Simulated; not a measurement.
Input:

Input:
```yaml
crystal:
  lattice:
    - [3.781069359, 0.0, 0.0]
    - [0.0, 3.781069359, 0.0]
    - [0.0, 0.0, 3.781069359]
  atoms:
    - { symbol: Cu, position: [0.0, 0.5, 0.5] }
    - { symbol: Cu, position: [0.5, 0.0, 0.5] }
    - { symbol: Cu, position: [0.5, 0.5, 0.0] }
    - { symbol: Au, position: [0.0, 0.0, 0.0] }
kpoints:
  mp_grid: { grid: [11, 11, 11] }
basis: { xc_grid: 2 }
hamiltonian:
  xc: pbe
  pseudopotentials: { kind: paw }
scf:
  occupations: { method: gaussian, width: 0.1 }
relax:
  f_tol: 0.01
  max_steps: 60
  cell: { stress_tol: 0.015 }
output: { eigenvalues: true }
```

Output (shortened):

```
Pseudopotential: Cu, paw, valence charge 19
Pseudopotential: Au, paw, valence charge 19
Functional definition: PBE
Crystal: 4 atoms, lattice volume = 54.056 Å³
Basis set: ecut = 420 eV, 1021 PW (Γ), exchange–correlation on 54×54×54 points (8 copies of the dense FFT grid, shifted against one another)
Bands: 46, of which v1, the nominal top of the filled ones, is band 38 counted from 1 (37 counted from 0)
Symmetry: 48 space group operations
Space group: Pm-3m (ITA 221), of the structure as read, at distance tolerance 3.8e-5 Å
k-points: 56 of 1331
SCF iter   1: F=—  HF=-33025.017725 eV  |F-HF|=—  |Δ(HF+E_count)|=         —  Δρ=1.41e-3  dr2=7.75e-4  ethr=1.77e-3  ⟨swp⟩=5.5  Hψ=8427  notcnv=0  defer=41
preconditioner: auto → Kerker (q_TF=auto, 2.888 Å⁻¹)
SCF iter   2: F=—  HF=-33025.018430 eV  |F-HF|=—  |Δ(HF+E_count)|=   7.05e-4  Δρ=7.73e-4  dr2=2.93e-4  ethr=1.02e-6  ⟨swp⟩=2.3  Hψ=5084  notcnv=0  defer=51
SCF iter   3: F=—  HF=-33025.018526 eV  |F-HF|=—  |Δ(HF+E_count)|=   9.62e-5  Δρ=3.82e-4  dr2=9.89e-5  ethr=3.86e-7  ⟨swp⟩=2.3  Hψ=3579  notcnv=0  defer=51
SCF iter   4: F=—  HF=-33025.018505 eV  |F-HF|=—  |Δ(HF+E_count)|=   2.10e-5  Δρ=1.34e-4  dr2=1.26e-5  ethr=1.30e-7  ⟨swp⟩=2.0  Hψ=3323  notcnv=0  defer=51
SCF iter   5: F=—  HF=-33025.018502 eV  |F-HF|=—  |Δ(HF+E_count)|=   2.55e-6  Δρ=3.98e-5  dr2=1.34e-6  ethr=1.66e-8  ⟨swp⟩=2.1  Hψ=3510  notcnv=0  defer=51
SCF iter   6: F=—  HF=-33025.018502 eV  |F-HF|=—  |Δ(HF+E_count)|=   1.97e-7  Δρ=1.47e-5  dr2=1.01e-7  ethr=1.76e-9  ⟨swp⟩=2.0  Hψ=3529  notcnv=0  defer=51
SCF iter   7: F=-33025.018502 eV  HF=-33025.018502 eV  |F-HF|=1.03e-8  |Δ(HF+E_count)|=   3.02e-8  Δρ=7.42e-6  dr2=1.98e-8  ethr=1.32e-10  ⟨swp⟩=8.0  Hψ=10163  notcnv=0
SCF 1 converged in 7 iterations: F = -33025.018502 eV  dr2 = 1.98e-8
relax step   1: F+E_penalty+E_count = -33025.01850223 eV  Δ(F+E_penalty+E_count) = +0.000e0 eV  max|allowed force component| = 0.0 eV/Å  Δτ_max = 0.0000 Å  P = -0.024 GPa  Ω = 54.056 Å³  (7 SCF iters, dr2 threshold 1.00e-7 eV, accepted)
Crystal: 4 atoms, lattice volume = 54.048 Å³
iter 1 solved again at ethr=6.15e-10 eV; its pass at ethr=3.10e-3 eV (dr2=4.67e-7 eV) is discarded
SCF iter   1: F=—  HF=-33025.018516 eV  |F-HF|=—  |Δ(HF+E_count)|=         —  Δρ=3.68e-5  dr2=5.78e-7  ethr=6.15e-10  ⟨swp⟩=2.3  Hψ=9983  notcnv=0
preconditioner: auto → Kerker (q_TF=auto, 2.888 Å⁻¹)
SCF iter   2: F=—  HF=-33025.018508 eV  |F-HF|=—  |Δ(HF+E_count)|=   7.63e-6  Δρ=1.33e-5  dr2=1.27e-7  ethr=6.15e-10  ⟨swp⟩=2.7  Hψ=3708  notcnv=0
SCF iter   3: F=—  HF=-33025.018508 eV  |F-HF|=—  |Δ(HF+E_count)|=   3.49e-8  Δρ=7.47e-6  dr2=2.64e-8  ethr=1.68e-10  ⟨swp⟩=2.4  Hψ=3761  notcnv=0
SCF iter   4: F=—  HF=-33025.018508 eV  |F-HF|=—  |Δ(HF+E_count)|=   5.43e-9  Δρ=2.35e-6  dr2=3.51e-9  ethr=3.48e-11  ⟨swp⟩=2.2  Hψ=3457  notcnv=0
iter 5 did not close the SCF: its close was put off for the readings that it lacked (scf_convergence_deferred on its scf_iter line)
SCF iter   5: F=-33025.018508 eV  HF=-33025.018508 eV  |F-HF|=3.86e-10  |Δ(HF+E_count)|=  3.93e-10  Δρ=6.61e-7  dr2=4.27e-10  ethr=4.62e-12  ⟨swp⟩=2.4  Hψ=3775  notcnv=0
SCF iter   6: F=-33025.018508 eV  HF=-33025.018508 eV  |F-HF|=1.46e-11  |Δ(HF+E_count)|=  3.64e-11  Δρ=1.88e-7  dr2=3.99e-11  ethr=1.00e-12  ⟨swp⟩=2.3  Hψ=7479  notcnv=0
SCF 2 converged in 6 iterations: F = -33025.018508 eV  dr2 = 3.99e-11
relax step   2: F+E_penalty+E_count = -33025.01850794 eV  Δ(F+E_penalty+E_count) = -5.718e-6 eV  max|allowed force component| = 0.0 eV/Å  Δτ_max = 0.0000 Å  P = -0.002 GPa  Ω = 54.048 Å³  energy of the carried Pulay correction = +5.035e-6 eV  (6 SCF iters, …
Crystal: 4 atoms, lattice volume = 54.048 Å³
iter 1 solved again at ethr=6.21e-9 eV; its pass at ethr=3.10e-3 eV (dr2=4.72e-6 eV) is discarded
SCF iter   1: F=—  HF=-33025.018506 eV  |F-HF|=—  |Δ(HF+E_count)|=         —  Δρ=9.80e-7  dr2=1.36e-10  ethr=6.21e-9  ⟨swp⟩=3.1  Hψ=15996  notcnv=0
preconditioner: auto → Kerker (q_TF=auto, 2.888 Å⁻¹)
SCF iter   2: F=—  HF=-33025.018498 eV  |F-HF|=—  |Δ(HF+E_count)|=   7.52e-6  Δρ=9.96e-7  dr2=2.84e-10  ethr=1.00e-12  ⟨swp⟩=3.0  Hψ=6419  notcnv=0
SCF iter   3: F=—  HF=-33025.018498 eV  |F-HF|=—  |Δ(HF+E_count)|=  7.28e-12  Δρ=2.78e-7  dr2=2.32e-11  ethr=1.00e-12  ⟨swp⟩=1.0  Hψ=2576  notcnv=0
SCF iter   4: F=—  HF=-33025.018498 eV  |F-HF|=—  |Δ(HF+E_count)|=  2.91e-11  Δρ=9.96e-8  dr2=2.05e-12  ethr=1.00e-12  ⟨swp⟩=1.0  Hψ=2576  notcnv=0
iter 5 did not close the SCF: its close was put off for the readings that it lacked (scf_convergence_deferred on its scf_iter line)
SCF iter   5: F=-33025.018498 eV  HF=-33025.018498 eV  |F-HF|=0.00e0  |Δ(HF+E_count)|=  7.28e-12  Δρ=4.32e-8  dr2=1.19e-12  ethr=1.00e-12  ⟨swp⟩=1.0  Hψ=2576  notcnv=0
iter 6 did not close the SCF: its close was put off for the readings that it lacked (scf_convergence_deferred on its scf_iter line)
SCF iter   6: F=-33025.018498 eV  HF=-33025.018498 eV  |F-HF|=7.28e-12  |Δ(HF+E_count)|=  7.28e-12  Δρ=1.64e-8  dr2=2.89e-13  ethr=1.00e-12  ⟨swp⟩=1.0  Hψ=2576  notcnv=0
iter 7 did not close the SCF: its close was put off for the readings that it lacked (scf_convergence_deferred on its scf_iter line)
SCF iter   7: F=-33025.018498 eV  HF=-33025.018498 eV  |F-HF|=7.28e-12  |Δ(HF+E_count)|=  7.28e-12  Δρ=7.94e-9  dr2=3.58e-14  ethr=1.00e-12  ⟨swp⟩=1.0  Hψ=2576  notcnv=0
iter 8 did not close the SCF: its close was put off for the readings that it lacked (scf_convergence_deferred on its scf_iter line)
SCF iter   8: F=-33025.018498 eV  HF=-33025.018498 eV  |F-HF|=0.00e0  |Δ(HF+E_count)|=    0.00e0  Δρ=4.95e-9  dr2=4.43e-15  ethr=1.00e-12  ⟨swp⟩=1.0  Hψ=2576  notcnv=0
SCF iter   9: F=-33025.018498 eV  HF=-33025.018498 eV  |F-HF|=1.46e-11  |Δ(HF+E_count)|=    0.00e0  Δρ=1.22e-9  dr2=2.49e-16  ethr=1.00e-12  ⟨swp⟩=2.0  Hψ=6834  notcnv=0
SCF 3 converged in 9 iterations: F = -33025.018498 eV  dr2 = 2.49e-16
relax step   3: F+E_penalty+E_count = -33025.01849834 eV  Δ(F+E_penalty+E_count) = +9.608e-6 eV  max|allowed force component| = 0.0 eV/Å  Δτ_max = 0.0000 Å  P = -0.002 GPa  Ω = 54.048 Å³  stress off target by 1.90e-3 GPa  SCF on the basis re-selected at this …
basis re-selected at this cell: Δ(F+E_penalty+E_count) = +9.608e-6 eV, ΔP = +0.000 GPa vs the last step
the relaxation is at rest under the 48 symmetry operations that the run kept from its start: a minimum is not shown …
SCF converged after 9 iterations
Stability not checked: this state was not tested for a lower state beside it, because too few of the mixer's solves of this state at the end of the SCF gave a …
Free energy (F): -33025.018498 eV
Harris-Foulkes:  -33025.018498 eV  (|F-HF|=1.46e-11)
Internal energy: -33025.012129 eV  (E = F + TS)
E sigma→0 (E₀):  -33025.015314 eV
Entropy (-TS):   -0.006369 eV (-1.592 meV/atom)
Fermi energy:    17.474376 eV
--- Per-component energies (eV) ---
  E_band       = -1303.068832
  E_kinetic    = 1503.026742
  E_local      = -14241.494429  (includes V_loc(G=0)·N_el)
  E_nonlocal   = 1251.029328
  E_hartree    = 6267.812909
  E_xc         = -495.669801
  E_vxc        = -620.619011  (∫ρ·V_xc dr)
  E_paw        = -14702.397124  (= ΣΔE_a)
  E_vpaw       = -1730.639446  (= ΣTr[D̂ρ^β])
  E_aug_tail   = 0.002167  (compensation charges beyond the density's cutoff)
  E_ewald      = -12607.321922
  E_smearing   = -0.006369  (= −TS)
  E_closure    =  0.000000  (closes the sum)
  Σ components = -33025.018498   (vs F -33025.018498, Δ=0.00e0)
  [band-id]    e_kinetic+e_local+e_nonlocal+2·e_hartree+e_vxc+e_vpaw+e_augmentation_tail = -1303.068831   (vs E_band -1303.068832, Δ=1.40e-6)
--- Forces (eV/Å), atoms counted from 1 ---
  atom   1  Cu     0.00000000     0.00000000     0.00000000
  atom   2  Cu     0.00000000     0.00000000     0.00000000
  atom   3  Cu     0.00000000     0.00000000     0.00000000
  atom   4  Au     0.00000000     0.00000000     0.00000000
  max |Σ_I F_I| component: 0.0 eV/Å
--- Stress (GPa, compression-positive) ---
       -0.001898       0.000000       0.000000
        0.000000      -0.001898       0.000000
        0.000000       0.000000      -0.001898
  P = ⅓ Tr σ = -0.0019 GPa (-0.019 kbar)
--- Band table (eV; the first three rows and the last of 56) ---
  k-point 0: bands = ["-94.8971", "-94.8901", "-94.8901", "-88.4949", "-52.2959", "-52.2959", "-52.2959", "-52.2696", "-52.2696", "-52.2696", "-52.2531", "-52.2531", "-52.2531", "-39.9146", "-39.9146", "-39.9146", "7.9934", "11.2403", "11.2403", "12.0405", …
  k-point 1: bands = ["-94.8970", "-94.8902", "-94.8901", "-88.4949", "-52.2954", "-52.2954", "-52.2951", "-52.2697", "-52.2697", "-52.2696", "-52.2540", "-52.2535", "-52.2535", "-39.9149", "-39.9146", "-39.9146", "8.0913", "11.2766", "11.2866", "12.0600", …
  k-point 2: bands = ["-94.8967", "-94.8906", "-94.8901", "-88.4949", "-52.2941", "-52.2941", "-52.2926", "-52.2701", "-52.2701", "-52.2697", "-52.2566", "-52.2545", "-52.2545", "-39.9157", "-39.9146", "-39.9146", "8.3798", "11.3777", "11.4076", "12.1145", …
  k-point 55: bands = ["-94.8926", "-94.8924", "-94.8924", "-88.4948", "-52.3087", "-52.2905", "-52.2904", "-52.2904", "-52.2566", "-52.2566", "-52.2550", "-52.2550", "-52.2550", "-39.9173", "-39.9172", "-39.9172", "11.1787", "11.2062", "11.2062", "12.2914", …
--- Relaxed structure (2 steps of the walk, 2 accepted, 1 SCFs on fresh bases) ---
  F+E_penalty+E_count = -33025.01849834 eV   max|allowed force component| = 0.0 eV/Å   (the final SCF, on the basis selected at the relaxed cell)
  cell:  # Å, volume = 54.0477 Å³
    - [3.78087596594167, 0.0, 0.0]
    - [0.0, 3.78087596594167, 0.0]
    - [0.0, 0.0, 3.78087596594167]
  atoms:
    - { symbol: Cu, position: [0.0, 0.5, 0.5] }
    - { symbol: Cu, position: [0.5, 0.0, 0.5] }
    - { symbol: Cu, position: [0.5, 0.5, 0.0] }
    - { symbol: Au, position: [0.0, 0.0, 0.0] }
```

Cost: roughly 25 core-seconds on shared cores.

Symmetry was held in the PBE relaxation. The run is not spin-polarised. Scalar-relativistic: spin–orbit coupling is off unless named, which matters more the heavier the elements.

Potentials: the later of the program's two PAW sets.

The program is a plane-wave DFT code.
